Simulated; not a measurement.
**MoPd: distorted cells**

Level of theory: DFT PBEsol, scalar-relativistic, plane waves, PAW.

Settings: cutoff 420 eV, Γ-centred mesh 18×18×18 on the computed 2-atom cell, Gaussian smearing of 0.10 eV; no spin polarisation.

Reference cell:

```yaml
crystal:
  lattice:
    - [1.38767, 0.80117, 4.64477]
    - [-1.38767, 0.80117, 4.64477]
    - [0.00000, -1.60234, 4.64477]
  atoms:
    - { symbol: Mo, position: [0.00000, 0.00000, 0.00000] }
    - { symbol: Pd, position: [0.50000, 0.50000, 0.50000] }
```

Each variant moves atoms of this cell by the vectors given, if any (Å), and then applies a symmetric strain (tensor components, Cartesian axes). The reference cell isn't relaxed at this level. Energies are per atom at zero smearing, counted from the lowest variant. Pressure is positive in compression.

1. strain (xx yy zz yz xz xy, %) 5.93 5.93 -3.07 0.00 0.00 0.00
2. strain (xx yy zz yz xz xy, %) -2.70 -2.70 -1.20 0.00 0.00 0.00
3. strain (xx yy zz yz xz xy, %) -6.83 -6.83 2.17 0.00 0.00 0.00; moves: Mo1 (0.000, 0.000, 0.030); Pd2 (0.000, 0.000, -0.030)
4. strain (xx yy zz yz xz xy, %) -3.61 -3.61 -2.11 0.00 0.00 0.00

```
result  ΔE (meV/atom) P (GPa) largest force (eV/Å)
     A           24.3    13.97                  0.00
     B            0.0     5.77                  0.00
     C          176.7    26.02                  0.47
     D          226.4   -22.51                  0.00
```

(1) Which variant gave which result?

## Answers

(1) A is 4, B is 2, C is 3, D is 1. The pressure falls as the cell grows: from the smallest volume to the largest the variants are 3, 4, 2, 1.

Cost: 4 timed runs behind this (PBEsol single point; inputs of 2 atoms) took 24 to 46 s of wall time each, on one thread (processor not recorded). The program was a development build.
